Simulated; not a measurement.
Hf3N4:
```
CELL_PARAMETERS angstrom
     -3.29828     3.29828     3.29828
      3.29828    -3.29828     3.29828
      3.29828     3.29828    -3.29828
ATOMIC_POSITIONS crystal
  Hf 0.25000 0.62500 0.37500
  Hf 0.37500 0.25000 0.62500
  Hf 0.75000 0.87500 0.12500
  Hf 0.12500 0.75000 0.87500
  Hf 0.62500 0.37500 0.25000
  Hf 0.87500 0.12500 0.75000
  N  0.14127 0.14127 0.14127
  N  0.85873 0.50000 0.00000
  N  0.50000 0.00000 0.35873
  N  0.00000 0.85873 0.50000
  N  0.35873 0.50000 0.00000
  N  0.64127 0.64127 0.64127
  N  0.00000 0.35873 0.50000
  N  0.50000 0.00000 0.85873
```

Tensor components refer to the Cartesian frame of this cell.

Give the proper piezoelectric stress tensor with relaxed ions from plane-wave PAW LDA.

In C/m², rows x, y, z, Voigt columns; mesh uncertainty up to 0.01.
```
 0.00   0.00   0.00  -1.16   0.00   0.00
 0.00   0.00   0.00   0.00  -1.16   0.00
 0.00   0.00   0.00   0.00   0.00  -1.16
```

The elastic tensor of the same run (GPa):

```
501  164  164  0.0  0.0  0.0
164  501  164  0.0  0.0  0.0
164  164  501  0.0  0.0  0.0
0.0  0.0  0.0  158  0.0  0.0
0.0  0.0  0.0  0.0  158  0.0
0.0  0.0  0.0  0.0  0.0  158
```

Convert to strain constants d = e·S.

In pC/N:
```
 0.0   0.0   0.0  -7.4   0.0   0.0
 0.0   0.0   0.0   0.0  -7.4   0.0
 0.0   0.0   0.0   0.0   0.0  -7.4
```

Space group I-43d. The cell was relaxed with LDA under the symmetry of its start; of distortions, only those at the zone centre were tested. The run is not spin-polarised. Scalar-relativistic: spin–orbit coupling is off unless named, which matters more the heavier the elements.

Potentials: the later of the program's two PAW sets.
